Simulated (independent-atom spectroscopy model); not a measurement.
## X-ray reflectivity of CuO / LiF / ZrO₂ / WSe₂ / SrTiO₃

Model calculation of the specular X-ray reflectivity by Parratt recursion with Névot-Croce roughness and Henke factors; no beam divergence or background; θ is the grazing angle of incidence, not 2θ. Photon energy 6930.3 eV; layers from the top.

```tsv
layer	density (g/cm³)	thickness (nm)	roughness of its top (nm)
CuO	6.14	4.04	0.3
LiF	2.58	17.5	0.61
ZrO₂	5.24	10.8	0.16
WSe₂	8.93	9.55	0.15
SrTiO₃	5.12	substrate	0.31
```

(θ (°), log₁₀ R): (0.080, 0.00), (0.110, -0.01), (0.140, -0.01), (0.170, -0.01), (0.200, -0.01), (0.230, -0.02), (0.260, -0.03), (0.290, -0.07), (0.320, -0.33), (0.350, -0.08), (0.380, -0.13), (0.410, -0.76), (0.440, -0.63), (0.470, -0.68), (0.500, -3.08), (0.530, -0.81), (0.560, -0.71), (0.590, -1.08), (0.620, -2.00), (0.650, -1.84), (0.680, -1.74), (0.710, -1.68), (0.740, -1.54), (0.770, -1.65), (0.800, -2.09), (0.830, -2.17), (0.860, -1.93), (0.890, -2.12), (0.920, -3.22), (0.950, -2.61), (0.980, -2.08), (1.010, -2.08), (1.040, -2.45), (1.070, -3.21), (1.100, -3.50), (1.130, -3.50), (1.160, -3.47), (1.190, -3.09), (1.220, -3.04), (1.250, -3.46)

The reflectivity stays below one half from 0.41° on. Away from its ends the grid shows 7 minima deeper than 0.02 in log₁₀ R, and log₁₀ R is -3.5 at 1.25°.
